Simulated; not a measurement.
ZrMo:
Space group Cmcm (No. 63); a = 3.182 Å, b = 11.889 Å, c = 4.024 Å, α = β = γ = 90.00°

```tsv
atom	site	symmetry	x	y	z
Zr	4c	m2m	0.0000	0.3305	0.2500
Mo	4c	m2m	0.0000	0.0594	0.2500
```
(The calculation used a cell of 4 atoms; values per cell refer to that cell.)

Relaxed with PBEsol.

**Question.** Which orbitals make up the states near the Fermi level in PBEsol in a plane-wave PAW code?

**Answer.** Within 0.5 eV of the Fermi level: Zr 4d 50 %, Mo 4d 39 %. Projections are on Löwdin-orthogonalised atomic valence shells; empty p or d shells of many metals are not among them.

**Question.** Tabulate the density of states.

**Answer.** States/eV per cell of 4 atoms, in 0.25 eV bins, energy from the Fermi level.

| E (eV) | total | Mo 4d | Zr 4d | Zr 5s |
|---|---|---|---|---|
| -6.25 | 0.00 | 0.00 | 0.00 | 0.00 |
| -6.00 | 0.08 | 0.00 | 0.00 | 0.04 |
| -5.75 | 0.18 | 0.00 | 0.00 | 0.08 |
| -5.50 | 0.25 | 0.00 | 0.00 | 0.10 |
| -5.25 | 0.33 | 0.00 | 0.00 | 0.13 |
| -5.00 | 0.42 | 0.01 | 0.01 | 0.16 |
| -4.75 | 0.51 | 0.02 | 0.02 | 0.18 |
| -4.50 | 0.59 | 0.04 | 0.03 | 0.20 |
| -4.25 | 0.86 | 0.12 | 0.07 | 0.29 |
| -4.00 | 2.57 | 1.14 | 0.45 | 0.47 |
| -3.75 | 5.58 | 3.23 | 1.19 | 0.56 |
| -3.50 | 5.97 | 3.63 | 1.32 | 0.39 |
| -3.25 | 4.85 | 2.96 | 1.04 | 0.35 |
| -3.00 | 5.77 | 3.40 | 1.55 | 0.29 |
| -2.75 | 4.23 | 2.51 | 1.15 | 0.20 |
| -2.50 | 3.13 | 1.86 | 0.92 | 0.17 |
| -2.25 | 4.64 | 2.64 | 1.42 | 0.25 |
| -2.00 | 6.06 | 3.31 | 1.84 | 0.37 |
| -1.75 | 4.71 | 2.84 | 1.44 | 0.15 |
| -1.50 | 4.75 | 3.01 | 1.42 | 0.09 |
| -1.25 | 5.22 | 3.17 | 1.70 | 0.09 |
| -1.00 | 5.01 | 2.54 | 1.98 | 0.15 |
| -0.75 | 4.49 | 2.03 | 1.96 | 0.17 |
| -0.50 | 4.47 | 1.74 | 2.23 | 0.16 |
| -0.25 | 3.39 | 1.46 | 1.59 | 0.10 |
| 0.00 | 4.27 | 1.54 | 2.24 | 0.15 |
| 0.25 | 5.45 | 1.90 | 2.91 | 0.18 |
| 0.50 | 4.92 | 2.26 | 2.03 | 0.17 |
| 0.75 | 4.19 | 2.09 | 1.64 | 0.13 |
| 1.00 | 4.16 | 2.03 | 1.72 | 0.12 |
| 1.25 | 3.60 | 1.75 | 1.49 | 0.10 |
| 1.50 | 4.25 | 1.91 | 1.90 | 0.13 |
| 1.75 | 4.94 | 2.01 | 2.34 | 0.14 |
| 2.00 | 4.86 | 2.01 | 2.37 | 0.11 |
| 2.25 | 3.80 | 1.45 | 1.90 | 0.12 |
| 2.50 | 2.81 | 0.98 | 1.50 | 0.09 |

The start of the workflow was typed in or built on a structure type; neither database checked (COD, Materials Project) lists it. Its standing as an ambient phase is unchecked. Symmetry was held in the PBEsol relaxation; whether a distortion lowers the energy is not shown. The run is not spin-polarised. Its formation energy is positive at this level, so the cell may be metastable or incomplete. Axis ratios of metals converge slowly with the k-mesh, so a and c are less sure than the volume. Spin–orbit coupling is left out wherever it is not named.

Potentials: the earlier of the program's two PAW sets. The files were generated under PBE; for other functionals the program regenerates the frozen cores, and for LDA and PBEsol the local potential too.
